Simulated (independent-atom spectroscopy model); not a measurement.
# Li₃MnV₄O₁₂: X-ray fluorescence

Material: Li₃MnV₄O₁₂, density 2.946 g/cm³ (from a DFT-relaxed cell). Calculated with the Sherman equation for a thick sample under monochromatic light: primary fluorescence only, ideal detector. Only a fixed set of main lines is modelled (Kα, Kβ; from Sc Lℓ, Lη, Lα, Lβ1-4,6,15, Lγ1-3; from Gd Mα and Mβ, which are rough), and Siegbahn partners within 80 eV are merged at their weighted mean. Lines under 1 keV or 0.3 % are left out.

Conditions: 17.479 keV photons, incidence 30°, take-off 60° from the surface.

```tsv
energy (keV)	assignment	relative intensity	depth (μm)
4.950	V Kα1,2	100.0	29
5.427	V Kβ1,3	15.8	34
5.895	Mn Kα1,2	16.9	11
6.490	Mn Kβ1,3	2.8	14
```

The depth is the 1/e sampling depth of each line in this geometry.

No peak is listed for Li, O: its lines are not excited, lie outside the range or fall under the cut.
